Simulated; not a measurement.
MgSe (rock salt), relaxed with PBE (plane waves, PAW): a = 5.508 Å, b = 5.508 Å, c = 5.508 Å, α = 90.00°, β = 90.00°, γ = 90.00°.

```
Property                         Value
-------------------------------  -----
gap (eV)                          1.77
ΔH_f (eV/atom)                   -1.24
B₀ by P(V) fit (GPa)              60.6
electron conductivity mass (mₑ)   0.28
```

Task: The same phase is relaxed and computed with r²SCAN in the same code. What are the cell and these values now?

Result: a = 5.4722 Å, b = 5.4722 Å, c = 5.4722 Å, α = 90.00°, β = 90.00°, γ = 90.00°.

* **gap (eV)**: 2.48
* **ΔH_f (eV/atom)**: -1.46
* **B₀ by P(V) fit (GPa)**: 66.2
* **electron conductivity mass (mₑ)**: 0.30

All cells were relaxed under the symmetry of their starts (and spin orders); stability against distortions was not tested throughout. Scalar-relativistic: spin–orbit coupling is off unless named, which matters more the heavier the elements.

Potentials: the later of the program's two PAW sets.

The program is a plane-wave DFT code.

Formation energies count from the lowest solids of the elements computed at the same level, not from gases.
